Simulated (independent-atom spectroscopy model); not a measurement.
## CeSb₂Au: electron backscattering and penetration

Material: CeSb₂Au, density 9.526 g/cm³ (from a DFT-relaxed cell). Simulated by single-scattering Monte Carlo in a thick homogeneous target (6000 tracks per energy, so values carry statistical noise): Dirac partial-wave elastic cross sections of free atoms and continuous slowing down by the Joy-Luo formula, without straggling or secondary electrons. Tracks are followed down to 3 % of the beam energy or 100 eV, whichever is larger.

Input settings:

```yaml
task: "sem"
elements: ["Ce", "Sb", "Au"]
counts: [1, 2, 1]
density: 9.526   # g/cm^3
beam_energy: [2, 7, 50]   # keV
tilt: 0   # deg
```

Beam tilt 0° from the normal.

```
beam (keV)  backscatter coefficient  mean exit energy / beam energy  depth holding 99 % of tracks (nm)  median deposition depth (nm)  radius holding 90 % of exits (nm)
         2                     0.42                            0.73                                 39                            10                                 16
         7                     0.42                            0.75                                210                            60                                100
        50                     0.47                            0.76                               4600                          1300                               2400
```

Run: 2.0 s of CPU time on 1 thread of Intel(R) Xeon(R) Processor @ 2.60GHz (shared host), peak memory 0.87 GiB.
